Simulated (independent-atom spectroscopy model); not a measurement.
Ho₂Ga₈Co: electron backscattering and penetration

Material: Ho₂Ga₈Co, density 8.188 g/cm³ (from a DFT-relaxed cell). Simulated by single-scattering Monte Carlo in a thick homogeneous target (6000 tracks per energy, so values carry statistical noise): Dirac partial-wave elastic cross sections of free atoms and continuous slowing down by the Joy-Luo formula, without straggling or secondary electrons. Tracks are followed down to 3 % of the beam energy or 100 eV, whichever is larger.

Beam tilt 45° from the normal.

| beam (keV) | backscatter coefficient | mean exit energy / beam energy | depth holding 99 % of tracks (nm) | median deposition depth (nm) | radius holding 90 % of exits (nm) |
| --- | --- | --- | --- | --- | --- |
| 5 | 0.45 | 0.73 | 120 | 33 | 72 |
| 25 | 0.47 | 0.77 | 1600 | 440 | 940 |
| 30 | 0.47 | 0.77 | 2100 | 600 | 1200 |

Run: 1.3 s of CPU time on 1 thread of Intel(R) Xeon(R) Processor @ 2.60GHz (shared host), peak memory 0.87 GiB.
